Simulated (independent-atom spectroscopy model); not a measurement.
Model calculation of the angle-resolved photoelectron peak ratio of a uniform film on a substrate, with effective attenuation lengths from TPP-2M inelastic mean free paths (nominal band gaps) corrected for elastic scattering by the single-scattering albedo, Dirac-Hartree-Slater cross sections, magic-angle geometry in the dipole approximation. Angles are from the surface normal. Film Nb₂O₅ (4.37 g/cm³) on Al₂O₃ (3.95 g/cm³), photon energy 1486.7 eV, peaks Nb 3p3/2 (film) and Al 2s (substrate).

Attenuation lengths: 1.94 nm for the film peak in the film, 2.29 nm for the substrate peak in the film and 2.81 nm in the substrate.

Question: The model is R = R∞·[1 − exp(−d/(L_f cos θ))]/exp(−d/(L_s cos θ)), with L_f and L_s the lengths of the film and substrate peaks in the film, and R∞ = 2.164 the ratio of the two bulk signals. How thick is the film?

| emission angle (°) | film/substrate ratio |
| --- | --- |
| 0 | 7.06 |
| 10 | 7.26 |
| 20 | 7.91 |
| 30 | 9.23 |
| 40 | 11.8 |
| 45 | 14.1 |
| 50 | 17.5 |
| 55 | 23.3 |

Answer: d = 3.2 nm. At normal emission 1 − exp(−d/L_f) = 0.807 and exp(−d/L_s) = 0.248, which gives R ≈ 7.06.
